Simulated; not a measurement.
An input and the part of its output that reports the observables at the nuclei.

The start is a computed structure from the Materials Project (it need not be an observed phase).

```yaml
crystal:
  lattice:
    - [2.2090652234, 1.2754044014, 10.7524330131]
    - [-2.2090652234, 1.2754044014, 10.7524330131]
    - [0.0, -2.5508088028, 10.7524330131]
  atoms:
    - { symbol: Bi, position: [0.60317023, 0.60317023, 0.60317023] }
    - { symbol: Bi, position: [0.39682977, 0.39682977, 0.39682977] }
    - { symbol: Te, position: [0.78319226, 0.78319226, 0.78319226] }
    - { symbol: Te, position: [0.0, 0.0, 0.0] }
    - { symbol: Te, position: [0.21680774, 0.21680774, 0.21680774] }
kpoints:
  mp_grid: { grid: [9, 9, 9] }
scf:
  occupations: { method: fermi_dirac, width: 0.01 }
hamiltonian:
  xc: r2scan
  pseudopotentials: { kind: paw }
output:
  forces: true
  stress: true
  populations: true
  efg: { quadrupole_moments_barn: { Bi: -0.516 }, contact_densities: true }
relax:
  f_tol: 0.02
  max_steps: 60
```

```sh
dft run input.yaml --threads 1 --pin off --max-ram 3072MiB --backend cpu --events-out ev --progress --plain --runs-dir out
```

The run relaxes the ions first, and the block belongs to the relaxed positions.

Of the output, the block on the nuclei alone is shown; the set-up, the SCF iterations, energies, forces and stress are cut. One atom of each set with nearly equal values is shown.

```
--- PAW observables at the nuclei: V_zz in 10²¹ V/m², potentials from the cell's mean, atoms counted from 1 ---
  atom   1  Bi V_zz =    +2.153077   η = 0.0000   by run symmetry: allowed   C_q = -26.8636 MHz
            electrostatic potential = -17827.726537 V   contact ρ = 17899064.579302 e/Å³
  atom   3  Te V_zz =    -5.923082   η = 0.0000   by run symmetry: allowed
            electrostatic potential = -8647.741268 V   contact ρ = 1467838.264827 e/Å³
  atom   4  Te V_zz =   +10.292406   η = 0.0000   by run symmetry: allowed
            electrostatic potential = -8647.940491 V   contact ρ = 1467823.349284 e/Å³
```

The relaxation (3 steps) took 9.6 min of wall time (9.6 min of CPU time) and 1.6 GiB at its peak, on 1 thread of Arm Neoverse N1 (aarch64; 36 cores open to the job, memory cap 3.0 GiB, no GPU), a shared host with a load of 0.9 a core.

Spin–orbit coupling is left out, which by the program's warning shifts gradients at and beside heavy atoms such as Bi by some per cent, and by up to a factor of two.
